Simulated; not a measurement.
CaS (rock salt, Fm-3m) at seven volumes, PBE in a plane-wave PAW code, scaled uniformly. One row is withheld.

| V (Å³/atom) | P (GPa) | gap on the k-mesh (eV) |
|---|---|---|
| 21.199 | 6.52 | 2.15 |
| 21.898 | 4.00 | 2.23 |
| 22.597 | 1.84 | 2.31 |
| 23.296 | -0.01 | 2.38 |
| 23.995 | -1.59 | 2.44 |
| 24.694 | ? | ? |
| 25.393 | -4.11 | 2.54 |

Question: Fit the shown pressures and predict the withheld one.

Answer: P = (3/2)B₀(x^(7/2) − x^(5/2))[1 + (3/4)(B′ − 4)(x − 1)] with x = (V₀/V)^(2/3). Least squares on the six rows gives V₀ = 23.293 Å³/atom, B₀ = 56.9 GPa, B′ = 4.15. At V = 24.694, x = 0.9618 and P = -2.94 GPa. The run itself gave -2.95 GPa.

Question: Do the same for the gap.

Answer: A parabola in y = ln(V/V₀) gives E_g = 2.38 + (2.2)y + (-3)y² eV; at y = 0.0584 that is about 2.5 eV. The run gave 2.50 eV.

The PBE relaxation kept the symmetry of its start.

Potentials: the later of the program's two PAW sets.
